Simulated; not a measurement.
According to the unnamed program at the HSE06 level (PAW), K4Br2O in the tetragonal phase (I4/mmm; K on 4e, K on 4c, Br on 4e, O on 2a) relaxes to a = 5.180 Å, c = 16.631 Å. O has 6 nearest neighbours from 2.56 Å (octahedral).

The Kohn–Sham gap is 2.20 eV (direct). The valence maximum lies at Γ and the conduction minimum at Γ.

An equation-of-state fit gives a bulk modulus of 16.6 GPa.

The first step of the workflow began from a Materials Project structure, measured or hypothetical; the Crystallography Open Database files this formula in space group No. 139, but the cells were not matched. Whether it is the stable phase at ambient conditions was not checked. The HSE06 relaxation kept the symmetry of its start; its stability against distortions is not shown here. The hybrid was solved on a coarse mesh, the path and, where they were found, the r²SCAN edge points; its band edges are the extreme levels among these. Spin–orbit coupling is left out wherever it is not named.

Potentials: the later of the program's two PAW sets.
